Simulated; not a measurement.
According to the unnamed program at the r²SCAN level (PAW), RuSe2 in the cubic phase (Pa-3; Ru on 4a, Se on 8c) relaxes to a = 5.971 Å. Ru has 6 nearest neighbours from 2.49 Å (octahedral); Se has 4 nearest neighbours from 2.48 Å (tetrahedral). Against the elements it lies at -0.53 eV/atom, with no fitted shifts.

The Kohn–Sham gap is 0.50 eV (indirect). The valence maximum lies on the Γ–X line, 83 % of the way from Γ and the conduction minimum at Γ. The screened hybrid HSE06 puts the gap at 1.26 eV. The electron mass is 0.32 mₑ (isotropic). The hole mass is 0.86, 0.95, 1.9 mₑ (principal values).

An equation-of-state fit gives a bulk modulus of 149 GPa. Bader charges are Ru +0.41, Se -0.20 e.

The workflow started from a Materials Project entry (that database holds measured and hypothetical structures alike); the Crystallography Open Database files this formula in space group No. 205, but the cells were not matched. Whether it is the stable phase at ambient conditions was not checked. Symmetry was held in the r²SCAN relaxation; whether a distortion lowers the energy is not shown. The run is not spin-polarised. The references are the lowest solids computed at this level, not always the standard phases. Spin–orbit coupling is left out wherever it is not named.

Potentials: the later of the program's two PAW sets.
